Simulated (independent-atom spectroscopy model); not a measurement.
Simulated: specular X-ray reflectivity by Parratt recursion with Névot-Croce roughness and Henke factors; no beam divergence or background; θ is the grazing angle of incidence, not 2θ. Photon energy 8047.8 eV (λ = 1.5406 Å).

**Question.** A film of Be lies on GaN (density 6.15 g/cm³, roughness 0.63 nm). What thickness, density and surface roughness give this curve?

(θ (°), log₁₀ R): (0.100, 0.00), (0.150, 0.00), (0.200, 0.00), (0.250, -0.03), (0.300, -0.04), (0.350, -0.53), (0.400, -1.41), (0.450, -1.80), (0.500, -1.79), (0.550, -1.96), (0.600, -2.38), (0.650, -2.95), (0.700, -2.88), (0.750, -2.73), (0.800, -2.86), (0.850, -3.26), (0.900, -3.77), (0.950, -3.58), (1.000, -3.42), (1.050, -3.54), (1.100, -3.94), (1.150, -4.41), (1.200, -4.19), (1.250, -4.03), (1.300, -4.15), (1.350, -4.53), (1.400, -4.98), (1.450, -4.77), (1.500, -4.61), (1.550, -4.72), (1.600, -5.09), (1.650, -5.52), (1.700, -5.33), (1.750, -5.18), (1.800, -5.29), (1.850, -5.65), (1.900, -6.06), (1.950, -5.90), (2.000, -5.76), (2.050, -5.86)

**Answer.** The curve was made with thickness 17.5 nm, density 1.79 g/cm³ and roughness 0.68 nm. In a fit the fringe spacing fixes the thickness, the fringe contrast the density (the film is lighter than the substrate, whose critical angle can dominate), and the decay at high angle the roughness. Three successive clear minima on this grid, from 1.4° to 1.9°, give λ/(2Δsin θ) ≈ 18 nm without a refraction correction.
